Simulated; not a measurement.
CdGeAs$_{2}$ (chalcopyrite)

```xyz
8
Lattice="-2.9906 2.9906 5.6492 2.9906 -2.9906 5.6492 2.9906 2.9906 -5.6492" Properties=species:S:1:pos:R:3 pbc="T T T"
Cd     0.0000     2.9906     2.8246
Cd     0.0000     0.0000     0.0000
Ge     2.9906     0.0000     2.8246
Ge     0.0000     0.0000     5.6492
As     1.4953     1.6669    -1.4123
As     1.4953     1.3238     4.2369
As     4.3144     1.4953     1.4123
As    -1.3238     1.4953     7.0614
```

The slice is a (1 0 -1) plane (indices of the conventional cell) through the point (0.500, 0.500, 0.000) (fractional), spanned by u = [101] and v = [121] in vectors of this cell: u (5.98 Å) and v (12.78 Å, at 90° to u). It covers one period; positions are fractions (u, v).

These are r2SCAN (plane waves to 500 eV, PAW, scalar-relativistic) values and carry that method's errors. k mesh 8×8×8. Inside the PAW spheres the values are not all-electron values, and peaks at nuclei hang on which shells count as valence. CdGeAs2 was relaxed with its symmetry unable to fall. Relaxed CdGeAs2 has the space group of a phase filed in the COD or a table of measured cells, and wasn't matched to it further.

### Question
Predict the map of the valence electron density on the slice.

### Answer
```
|77553322110000000011223355|
|44332211000000111122333344|
|33221100000011223344444433|
|22110000001122223344555533|
|22110000111122333344554433|
|22111111112222223333443333|
|22222222222222222222222222|
|22333344333322111111111122|
|33334455553322110000001122|
|22335577664433110000001111|
|22334455554433221111111111|
|11223333444444333322111100|
|00111122334466664433221100|
|00001122335599995533221100|
|00001122334466664422110000|
|00112233334444333322110000|
|11223344444433221111000011|
|22334455554433220000001111|
|22334455554422110000001122|
|22333333333322111111111122|
|22222222222222222222222222|
|22111111112222333333443322|
|22110000111122334455554433|
|22110000001122334466775533|
|33221111111111223344554433|
|44332211110011112233444444|
|77553322110000001122334455|
|99774422110000000011224477|
```
Scale: ten equal steps from -1.80 (start of '0') to 1.76 (end of '9'), in the order '0123456789'. Values: log₁₀ of the valence density in e/Å³. The map has 13 points along u (two characters each, u = 0 at the left) and 28 along v (v = 0 in the bottom row). The scale is logarithmic, as a density can span decades between atoms and voids.
